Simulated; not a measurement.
InGaP$_{2}$:
Space group R3m, hexagonal axes (No. 160); a = b = 4.053 Å, c = 19.934 Å, α = β = 90.00°, γ = 120.00°

```
atom  site  symmetry       x       y       z
----  ----  --------  ------  ------  ------
In      3a        3m  0.0000  0.0000  0.5005
Ga      3a        3m  0.0000  0.0000  0.0002
P       3a        3m  0.0000  0.0000  0.1195
P       3a        3m  0.0000  0.0000  0.6298
```
(The calculation used a cell of 4 atoms; values per cell refer to that cell.)

Relaxed at zero pressure with DFT-PBE with PAW potentials.

**Question.** The volume is lowered by 3 % and shape and atoms relax at that volume. What pressure results, and how do the axes share the change?

**Answer.** 2.1 GPa; a -1.0 %, b -1.0 %, c -0.9 %; the energy rises by 5 meV/atom.

**Question.** The gap sampled on the k-mesh is 0.53 eV before. And after?

**Answer.** 0.68 eV.

**Question.** Give the new structure.

**Answer.** 
Space group R3m, hexagonal axes (No. 160); a = b = 4.011 Å, c = 19.747 Å, α = β = 90.00°, γ = 120.00°

```csv
atom,site,symmetry,x,y,z
In,3a,3m,0.0000,0.0000,0.5008
Ga,3a,3m,0.0000,0.0000,0.0000
P,3a,3m,0.0000,0.0000,0.1193
P,3a,3m,0.0000,0.0000,0.6299
```

The phase is kept; no other phase was compared at this pressure.

The workflow started from a Materials Project entry (that database holds measured and hypothetical structures alike); the Crystallography Open Database copy checked does not list it. With In and Ga taken as one species the cell has the higher symmetry F-43m, so it may be an ordered model of a mixed-site phase. Whether it is the stable phase at ambient conditions was not checked. Symmetry was held in the PBE relaxation; its stability against distortions is not shown here. Spin–orbit coupling is left out wherever it is not named.

Potentials: the later of the program's two PAW sets.
